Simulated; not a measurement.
### Question
Ag2F (anti-CdI2 type, P-3m1) is relaxed with plane-wave PAW r²SCAN. What lattice parameters of the conventional cell result?

### Answer
a = 2.997 Å, c = 5.720 Å.

### Question
Give the free coordinates with the occupied sites.

### Answer
In one choice of origin and axes:

| atom | site | symmetry | x | y | z |
|---|---|---|---|---|---|
| Ag | 2d | 3m. | 0.6667 | 0.3333 | 0.3068 |
| F | 1a | -3m. | 0.0000 | 0.0000 | 0.0000 |

### Question
Is it a metal or does it have a gap at this level?

### Answer
No gap at this level.

The workflow started from a Materials Project entry (that database holds measured and hypothetical structures alike); the Crystallography Open Database files this formula in space group No. 164, but the cells were not matched. Its standing as an ambient phase is unchecked. The cell was relaxed with r²SCAN under the symmetry of its start; whether a distortion lowers the energy is not shown. No spin polarisation was allowed. With an odd number of electrons in the cell and no spin polarisation, the count alone makes it a metal. Spin–orbit coupling is left out wherever it is not named.

Potentials: the later of the program's two PAW sets.
